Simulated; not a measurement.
FeBiO3 (cubic perovskite, space group No. 221) at seven volumes, plane-wave PAW PBEsol, scaled uniformly. One row is withheld.

```csv
V (Å³/atom),P (GPa)
9.933,22.66
10.261,13.93
10.588,6.51
10.916,0.00
11.243,?
11.571,-7.74
11.898,-11.71
```

Problem. Fit the shown pressures and predict the withheld one.

Solution. P = (3/2)B₀(x^(7/2) − x^(5/2))[1 + (3/4)(B′ − 4)(x − 1)] with x = (V₀/V)^(2/3). Least squares on the six rows gives V₀ = 10.945 Å³/atom, B₀ = 176 GPa, B′ = 5.97. At V = 11.243, x = 0.9823 and P = -4.36 GPa. The run itself gave -4.50 GPa. This closeness is partly luck: the pressure falls less from 11.243 to 11.571 Å³/atom than from 11.571 to 11.898, which no smooth equation of state of this form follows, so B₀ and B′ are only rough. An iron moment that changes with volume may be the cause.

Space group Pm-3m (cubic perovskite). The workflow started from an entry of the Crystallography Open Database (COD); the relaxed space group is not among those it files for this formula. It is not the phase usual at ambient conditions (space group No. 161). The cell was relaxed with PBEsol under the symmetry of its start; its stability against distortions is not shown here. Spin order of the final state: ferromagnetic, chosen from 4 collinear starts compared on coarse meshes (ties went to the first, and starts can fall back to one state), not a proven ground state. No Hubbard U is applied. Scalar-relativistic: spin–orbit coupling is off unless named, which matters more the heavier the elements.

Potentials: the later of the program's two PAW sets.
